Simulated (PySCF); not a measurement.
# Data sheet of CH3ClGa+ (SMILES [CH3][Ga+][Cl])

**Molecular properties.** Highest occupied level: -13.97 eV (PBE/def2-TZVPD, PySCF) [1]. Highest occupied level: -13.95 eV (PBE/def2-TZVPD, PySCF) [2]. Highest occupied level: -17.81 eV (ωB97X/def2-TZVPD, PySCF) [1]. Mean static polarisability: 47.6 bohr³ (PBE/def2-TZVPD, PySCF) [2]. Mean static polarisability: 47.5 bohr³ (PBE/def2-TZVPD, PySCF) [1]. Mean static polarisability: 45.2 bohr³ (ωB97X/def2-TZVPD, PySCF) [1]. Orbital gap: 5.73 eV (PBE/def2-TZVPD, PySCF) [2]. Orbital gap: 5.76 eV (PBE/def2-TZVPD, PySCF) [1]. Orbital gap: 12.63 eV (ωB97X/def2-TZVPD, PySCF) [1].

[1] gas phase, geometry ωB97X-D3(BJ)/def2-TZVP. [2] gas phase, geometry r2SCAN-D4/def2-TZVP.

Read each number with its level of theory.
